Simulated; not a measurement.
CaS, in the lowest among the structures calculated here: Fm-3m (No. 225), cF8, rock salt type; a = b = c = 5.7119 Å, α = β = γ = 90.00°; S 4a (0.000, 0.000, 0.000); Ca 4b (0.500, 0.500, 0.500). All values below come from PBE (plane waves to 420 eV, PAW, scalar-relativistic). Element references, the lowest calculated here: Ca (Fm-3m), S (Fddd).

Give the formation energy of this Fm-3m form of CaS from the elements at the level PBE.

-2.17 eV/atom.

Static energies, no anion corrections, no zero-point energy. Values are rounded to 0.01 eV/atom. The compounds carry no spin polarisation.
